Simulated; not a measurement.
A starting guess for Ba2F:

```
CELL_PARAMETERS angstrom
      2.12958     1.22952     7.59670
     -2.12958     1.22952     7.59670
      0.00000    -2.45903     7.59670
ATOMIC_POSITIONS crystal
  Ba 0.73141 0.73141 0.73141
  Ba 0.26859 0.26859 0.26859
  F  0.00000 0.00000 0.00000
```

**Question.** What pressure and largest force component does PBE in a plane-wave PAW code find here?

**Answer.** 0.1 GPa and 0.62 eV/Å.

**Question.** Cell and atoms are relaxed under the start's symmetry. What changes?

**Answer.** The volume shrinks by 6.9 % and the energy changes by -70 meV/atom; space group R-3m. Structure at the end of this first relaxation, on a coarse k-mesh:
```
CELL_PARAMETERS angstrom
      2.13298     1.23148     7.05193
     -2.13298     1.23148     7.05193
      0.00000    -2.46296     7.05193
ATOMIC_POSITIONS crystal
  Ba 0.74431 0.74431 0.74431
  Ba 0.25569 0.25569 0.25569
  F  0.00000 0.00000 0.00000
```

The start of the workflow was typed in or built on a structure type; neither database checked (COD, Materials Project) lists it. Its standing as an ambient phase is unchecked. The cell was relaxed with PBE under the symmetry of its start; whether a distortion lowers the energy is not shown. Scalar-relativistic: spin–orbit coupling is off unless named, which matters more the heavier the elements.

Potentials: the earlier of the program's two PAW sets.
